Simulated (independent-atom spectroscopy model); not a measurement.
**K₂Sn₂O₃: calculated X-ray and electron spectroscopy data**

Density 4.054 g/cm³ (from a cell in the Crystallography Open Database); formula mass 364 g/mol; mass fractions K 21.5 %, Sn 65.3 %, O 13.2 %.

**X-ray optical constants.** With n = 1 − δ + iβ, δ and β are computed by summing Henke factors over the formula unit; they are rough near edges. The attenuation length counts photoabsorption alone, and no critical angle is given where β exceeds 0.3 δ.

| hν (eV) | δ | β | attenuation length (μm) | critical angle (°) |
| --- | --- | --- | --- | --- |
| 50.9 | 4.857e-02 | 7.714e-02 | 0.0251 | – |
| 92 | 3.904e-02 | 3.295e-02 | 0.0325 | – |
| 1253.6 | 4.353e-04 | 1.294e-04 | 0.608 | 1.69 |
| 1280 | 4.187e-04 | 1.206e-04 | 0.639 | 1.66 |
| 1486.7 | 3.143e-04 | 7.290e-05 | 0.910 | 1.44 |
| 5414.7 | 2.496e-05 | 4.023e-06 | 4.53 | 0.405 |
| 6850 | 1.601e-05 | 1.727e-06 | 8.34 | 0.324 |
| 6930.3 | 1.565e-05 | 1.655e-06 | 8.60 | 0.321 |
| 17479.3 | 2.443e-06 | 5.124e-08 | 110 | 0.127 |

The total electron density is 1.09 per Å³.

**Electron mean free paths.** Computed with TPP-2M (inelastic) and free-atom Dirac partial waves (elastic, transport); the effective attenuation length for overlayers is L = λ(1 − 0.738 ω) with albedo ω = λ/(λ + λ_tr). The TPP-2M gap parameter is set to 0, which shortens the paths if the solid is an insulator. Both formulas are extrapolated above 2 keV.

TPP-2M valence count per formula unit: 28; free-electron plasmon energy 16.1 eV.

| energy (eV) | inelastic λ (nm) | elastic (nm) | transport (nm) | albedo | attenuation length (nm) |
| --- | --- | --- | --- | --- | --- |
| 100 | 0.526 | 0.445 | 0.913 | 0.366 | 0.384 |
| 194 | 0.725 | 0.586 | 1.63 | 0.308 | 0.561 |
| 200 | 0.738 | 0.593 | 1.68 | 0.306 | 0.571 |
| 700 | 1.72 | 1.13 | 5.67 | 0.233 | 1.42 |
| 1400 | 2.93 | 1.70 | 13.4 | 0.179 | 2.54 |
| 1760 | 3.51 | 1.95 | 18.2 | 0.161 | 3.09 |
| 3000 | 5.40 | 2.74 | 38.4 | 0.123 | 4.91 |
| 5000 | 8.25 | 3.86 | 81.5 | 0.092 | 7.69 |

**Core-loss edges.** Simulated for a thin specimen: atoms × partial cross section (first Born approximation, Dirac-Hartree-Slater continuum), single scattering, no white lines or giant resonances. Listed are K, p, d and f edges from 35 to 3200 eV; where a pair is split by more than 0.35 of the window only the lower edge is given, and overlap of windows is ignored.

Conditions: 80 keV beam, collection semi-angle 50 mrad, window 200 eV.

| edge (eV) | assignment | relative intensity | cross section (b) |
| --- | --- | --- | --- |
| 84 | Sn N2,3 | 100.0 | 81900 |
| 295 | K L2,3 | 67.6 | 55300 |
| 485 | Sn M4,5 | 47.6 | 39000 |
| 532 | O K | 9.3 | 5100 |
| 715 | Sn M2,3 | 5.7 | 4670 |

**Photoelectron survey.** Peak areas are calculated for a homogeneous solid (computed cross sections, dipole angular factors, TPP-2M paths, tabulated binding energies of the elements, no chemical shifts). The TPP-2M gap parameter is set to 0, which shortens the paths if the solid is an insulator. At this photon energy non-dipole terms are ignored and TPP-2M is extrapolated. Listed are full shells bound by more than 14 eV, with kinetic energy above 150 eV and area above 1 % of the strongest (a doublet is listed only if both partners pass the cuts on binding and kinetic energy, and then whole if its stronger partner passes 1 %); Auger lines and the 2s levels of N, O and F are left out, and shallow levels are bands in real solids.

Conditions: photon energy 5414.7 eV, 90° between source and analyser.

| binding energy (eV) | assignment | relative intensity |
| --- | --- | --- |
| 23.9 | Sn 4d5/2 | 1.8 |
| 24.9 | Sn 4d3/2 | 1.3 |
| 34.8 | K 3s | 1.1 |
| 83.6 | Sn 4p | 11.0 |
| 137.1 | Sn 4s | 5.3 |
| 294.6 | K 2p3/2 | 2.2 |
| 297.3 | K 2p1/2 | 1.2 |
| 378.6 | K 2s | 8.6 |
| 484.9 | Sn 3d5/2 | 13.1 |
| 493.2 | Sn 3d3/2 | 9.5 |
| 532.0 | O 1s | 7.2 |
| 714.6 | Sn 3p3/2 | 36.4 |
| 756.5 | Sn 3p1/2 | 19.9 |
| 884.7 | Sn 3s | 22.5 |
| 3608.4 | K 1s | 56.8 |
| 3929.0 | Sn 2p3/2 | 100.0 |
| 4156.0 | Sn 2p1/2 | 48.4 |
| 4465.0 | Sn 2s | 29.1 |
